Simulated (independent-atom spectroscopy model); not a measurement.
**CsMgBr₃: X-ray fluorescence**

Material: CsMgBr₃, density 3.998 g/cm³ (from a DFT-relaxed cell). Calculated with the Sherman equation for a thick sample under monochromatic light: primary fluorescence only, ideal detector. Only a fixed set of main lines is modelled (Kα, Kβ; from Sc Lℓ, Lη, Lα, Lβ1-4,6,15, Lγ1-3; from Gd Mα and Mβ, which are rough), and Siegbahn partners within 80 eV are merged at their weighted mean. Lines under 1 keV or 0.3 % are left out.

Conditions: 20.216 keV photons, incidence 60°, take-off 40° from the surface.

```
energy (keV)  assignment  relative intensity  depth (μm)
       4.285    Cs Lα1,2                0.37         3.6
      11.908    Br Kα1,2               100.0          19
      13.290    Br Kβ1,3                18.3          22
      13.469      Br Kβ2                 1.4          23
```

The depth is the 1/e sampling depth of each line in this geometry.

Q: How do the shares of the listed intensity compare with the atomic fractions?

A: Br: 99.7 % of the intensity, 60.0 % of the atoms; Cs: 0.3 % of the intensity, 20.0 % of the atoms. Excitation, fluorescence yield and absorption in the matrix differ from line to line. No peak is listed for Mg (not excited, outside the range or under the cut).
